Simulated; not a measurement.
BN in space group P6_3mc (No. 186; B on 2a, B on 2b, N on 2a, N on 2b) at seven volumes, DFT-r²SCAN with PAW potentials, shape and atoms relaxed at each. One row is withheld.

```
V (Å³/atom)  P (GPa)  gap on the k-mesh (eV)
-----------  -------  ----------------------
5.357          43.85                    6.29
5.533          27.13                    6.22
5.710              ?                       ?
5.886           0.00                    6.08
6.063         -10.97                    6.00
6.239         -20.52                    5.93
6.416         -28.82                    5.86
```

**Question.** Fit the shown pressures and predict the withheld one.

**Answer.** P = (3/2)B₀(x^(7/2) − x^(5/2))[1 + (3/4)(B′ − 4)(x − 1)] with x = (V₀/V)^(2/3). Least squares on the six rows gives V₀ = 5.886 Å³/atom, B₀ = 392 GPa, B′ = 3.67. At V = 5.710, x = 1.0204 and P = 12.58 GPa. The run itself gave 12.62 GPa.

**Question.** Do the same for the gap.

**Answer.** A parabola in y = ln(V/V₀) gives E_g = 6.08 + (-2.4)y + (-1)y² eV; at y = -0.0304 that is 6.15 eV. The run gave 6.15 eV.

The cell is a constructed one: a structure type filled with these elements. Its sites differ from those of the usual phase in this space group: another stacking or structure type. Symmetry was held in the r²SCAN relaxation; phonons on a q-mesh show no instability.

Potentials: the later of the program's two PAW sets.
